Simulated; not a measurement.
**Sensitivity of the gradients in La to the input**

Cell: an entry of the Crystallography Open Database (COD), whose atoms a relaxation with PBE at fixed cell left in place.

```
La
1.0
     3.77000    0.00000    0.00000
    -1.88500    3.26492    0.00000
     0.00000    0.00000   12.15900
La
4
Direct
  0.00000 0.00000 0.00000
  0.00000 0.00000 0.50000
  0.33333 0.66667 0.75000
  0.66667 0.33333 0.25000
```

Atoms are numbered from 1 in the order listed; like atoms form one site, named after its first atom.

Reference run. Computed with an electronic-structure code: DFT, PBE, plane waves and PAW, scalar-relativistic, 420 eV cutoff, Γ-centred 9×9×3 k-points, Fermi–Dirac smearing 0.05 eV.

Task: The input is changed as follows: `kpoints.mp_grid.grid`: [9, 9, 3] → [7, 7, 2]. What happens to V_zz (10²¹ V/m²) and η?

Result: 

```tsv
site	atom	V_zz reference	η reference	V_zz changed	η changed
La1	1	0.96	0.00	0.86	0.00
La3	3	1.87	0.00	2.33	0.00
```

The largest change of V_zz is on La3, from 1.87 to 2.33. In the changed run the k-mesh is coarser than the standard one, so its values aren't converged ones.

On the reference run: With no gap above 0.1 eV, as in a metal, the gradients can converge slowly in k. Without spin–orbit coupling (the program notes it for La) the gradients can shift by some per cent, and by up to a factor of two, as the program warns.

Cost: of two timed runs behind this (inputs of 4 atoms), the shorter needed 9.3 s of wall time and the longer 10 s, on one thread of Intel Xeon Platinum 8488C (Sapphire Rapids). Launch command: `dft run input.yaml --threads 1 --pin off --max-ram 2560MiB --backend cpu --events-out ev --progress --plain --runs-dir out`. The hosts were shared with other jobs. The program was a development build.
